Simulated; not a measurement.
### Question
Monolayer Cu (flat triangular-type, P6/mmm in the vacuum cell, 1 atoms) is relaxed with the unnamed program at the r²SCAN+D4 level (PAW). What in-plane lattice constant results?

### Answer
a = 2.387 Å.

Electronic character: metallic. Work function: 4.90 eV with the Fermi level of a 30 × 30 k-mesh, but 4.72 eV with that of a 48 × 48 mesh, so only its rough size is settled.

The layer was typed in or built on a layer type; whether it exists free-standing was not checked. It is flat by the symmetry kept. The r²SCAN+D4 relaxation kept the symmetry of its start; its stability against distortions is not shown here. No spin polarisation was allowed. The pairwise dispersion correction was not fitted to metals.

Potentials: the later of the program's two PAW sets.
